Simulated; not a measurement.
A starting guess for Mg₃SnO:

```yaml
crystal:
  lattice:
    - [4.26000, 0.00000, 0.00000]
    - [0.00000, 4.26000, 0.00000]
    - [0.00000, 0.00000, 4.26000]
  atoms:
    - { symbol: Sn, position: [0.00000, 0.00000, 0.00000] }
    - { symbol: O, position: [0.50000, 0.50000, 0.50000] }
    - { symbol: Mg, position: [0.50000, 0.50000, 0.00000] }
    - { symbol: Mg, position: [0.50000, 0.00000, 0.50000] }
    - { symbol: Mg, position: [0.00000, 0.50000, 0.50000] }
```

**Question.** What pressure does the unnamed program at the PBE level (PAW) find here?

**Answer.** 7.7 GPa.

**Question.** Cell and atoms are relaxed under the start's symmetry. What changes?

**Answer.** The volume grows by 9.4 % and the energy changes by -32 meV/atom; space group Pm-3m. Structure at the end of this first relaxation, on a coarse k-mesh:
```yaml
crystal:
  lattice:
    - [4.38944, 0.00000, 0.00000]
    - [0.00000, 4.38944, 0.00000]
    - [0.00000, 0.00000, 4.38944]
  atoms:
    - { symbol: Sn, position: [0.00000, 0.00000, 0.00000] }
    - { symbol: O, position: [0.50000, 0.50000, 0.50000] }
    - { symbol: Mg, position: [0.50000, 0.50000, 0.00000] }
    - { symbol: Mg, position: [0.50000, 0.00000, 0.50000] }
    - { symbol: Mg, position: [0.00000, 0.50000, 0.50000] }
```

The start of the workflow was typed in or built on a structure type; neither database checked (COD, Materials Project) lists it. Its standing as an ambient phase is unchecked. The PBE relaxation kept the symmetry of its start; its stability against distortions is not shown here. Spin–orbit coupling is left out wherever it is not named.

Potentials: the earlier of the program's two PAW sets.
